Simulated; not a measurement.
CdS (wurtzite, P6_3mc) at seven volumes, plane-wave PAW PBEsol, shape and atoms relaxed at each. One row is withheld.

| V (Å³/atom) | P (GPa) | gap on the k-mesh (eV) |
|---|---|---|
| 22.481 | 7.17 | 1.29 |
| 23.222 | ? | ? |
| 23.963 | 2.00 | 1.16 |
| 24.704 | 0.00 | 1.09 |
| 25.446 | -1.69 | 1.03 |
| 26.187 | -3.12 | 0.96 |
| 26.928 | -4.33 | 0.90 |

Task: Fit the shown pressures and predict the withheld one.

Result: P = (3/2)B₀(x^(7/2) − x^(5/2))[1 + (3/4)(B′ − 4)(x − 1)] with x = (V₀/V)^(2/3). Least squares on the six rows gives V₀ = 24.704 Å³/atom, B₀ = 61.2 GPa, B′ = 4.59. At V = 23.222, x = 1.0421 and P = 4.36 GPa. The run itself gave 4.37 GPa.

Task: Do the same for the gap.

Result: A parabola in y = ln(V/V₀) gives E_g = 1.09 + (-2.2)y + (-1)y² eV; at y = -0.0619 that is 1.22 eV. The run gave 1.22 eV.

The PBEsol relaxation kept the symmetry of its start. Scalar-relativistic: spin–orbit coupling is off unless named, which matters more the heavier the elements.

Potentials: the later of the program's two PAW sets.
